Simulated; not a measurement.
A relaxation computed with an electronic-structure code, from input to last step.

```yaml
crystal:
  lattice:
    - [3.0157281825, 0.0, 0.0]
    - [-1.5078640912, 2.6116972169, 0.0]
    - [0.0, 0.0, 2.68547761]
  atoms:
    - { symbol: B, position: [0.3333333333, 0.6666666667, 0.5] }
    - { symbol: Ir, position: [0.0, 0.0, 0.0] }
basis:
  ecutwfc: 420
kpoints:
  mp_grid: { grid: [15, 15, 16] }
hamiltonian:
  xc: pbe
scf:
  occupations: { method: gaussian, width: 0.1 }
output:
  forces: true
  stress: true
  eigenvalues: true
relax:
  adjacent_minimum: "off"
  f_tol: 0.01
  max_steps: 30
  cell: { stress_tol: 0.1, fix: [volume] }
```

```bash
dft run input.yaml --threads 1 --pin off --max-ram 2560MiB --backend cpu --events-out ev --progress --plain --runs-dir out
```

Computed with DFT PBE, scalar-relativistic, plane waves, PAW.

The volume is held at 0.97 times that of the relaxed cell.

Of 4 frames 3 are shown, positions in Å and forces in eV/Å; the SCF threshold varies from step to step. Steps run on the plane waves of an earlier cell, with a Pulay correction in the pressure. The basis is chosen afresh for the last frame, the zero of the energies, and at times for earlier ones too; energy and pressure step there, also at an unchanged geometry. The mark taken_back stands on steps that the optimiser undid.

```xyz
2
Lattice="3.0157 0.0000 0.0000 -1.5079 2.6117 0.0000 0.0000 0.0000 2.6855" Properties=species:S:1:pos:R:3:forces:R:3 pbc="T T T" step=1 free_energy_over_end_meV_per_atom=0.41 pressure_GPa=10.21
B     0.0000    1.7411    1.3427    0.0000    0.0000    0.0000
Ir    0.0000    0.0000    0.0000    0.0000    0.0000    0.0000
2
Lattice="3.0032 0.0000 0.0000 -1.5016 2.6008 0.0000 0.0000 0.0000 2.7079" Properties=species:S:1:pos:R:3:forces:R:3 pbc="T T T" step=2 free_energy_over_end_meV_per_atom=0.52 pressure_GPa=9.38 taken_back
B     0.0000    1.7339    1.3540    0.0000    0.0000    0.0000
Ir    0.0000    0.0000    0.0000    0.0000    0.0000    0.0000
2
Lattice="3.0097 0.0000 0.0000 -1.5048 2.6065 0.0000 0.0000 0.0000 2.6963" Properties=species:S:1:pos:R:3:forces:R:3 pbc="T T T" step=4 free_energy_over_end_meV_per_atom=0.00 pressure_GPa=9.79
B     0.0000    1.7376    1.3481    0.0000    0.0000    0.0000
Ir    0.0000    0.0000    0.0000    0.0000    0.0000    0.0000
```

It took 36 s on 1 thread of Arm Neoverse V1, with other jobs on the host, peak memory 0.38 GiB.

Spin–orbit coupling is left out, which can shift energies with elements as heavy as these.